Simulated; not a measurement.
How far is this ZnS₃ from the hull?

The calculation used DFT PBE, scalar-relativistic, plane waves, PAW. All cells share a 420 eV cutoff and Γ-centred k meshes spaced at most about 0.3 Å⁻¹ (about 0.25 or finer for metals, 2π included). No spin polarisation.

The zero of energy is the elements' standard structures at the same level; no fitted shifts are applied.

These are static total energies at zero pressure. The reference form of S is held partly by dispersion forces, which this level lacks.

The competitors are the elements and 1 reference phase of this chemical system (from databases or known types: ZnS), relaxed at the same level; other known phases may be missing.

The candidate was reached from: TiCl3 type (P6_3/mcm).

Space group P6_3/mcm (No. 193). a = 4.791 Å, b = 4.791 Å, c = 6.983 Å, α = 90.00°, β = 90.00°, γ = 120.00°
```
atom  site  symmetry       x       y       z
  Zn    2b      -3.m  0.0000  0.0000  0.0000
   S    6g       m2m  0.3932  0.0000  0.2500
```

The lowest competing mixture at this composition:

| phase | space group | source | share of atoms | ΔE_f (eV/atom) |
| --- | --- | --- | --- | --- |
| S | - | element | 0.5000 | -0.0011 |
| ZnS | F-43m (No. 216) | COD | 0.5000 | -0.822 |

The lowest database cell of S (-0.0011) lies slightly below the reference, hence the non-zero entry.

Question: What are the hull's energy here, the candidate's formation energy and its margin?

Answer: The hull lies at -0.412 eV/atom, the weighted sum of the last column. The candidate has 0.176 eV/atom, which is 0.59 eV/atom above it. The candidate matches no cell in the subsets of the Crystallography Open Database and the Materials Project at hand. The margin is far too high for a likely synthesis. Shaken at random and relaxed again it fell by 292 meV/atom, so it probably isn't a firm minimum.
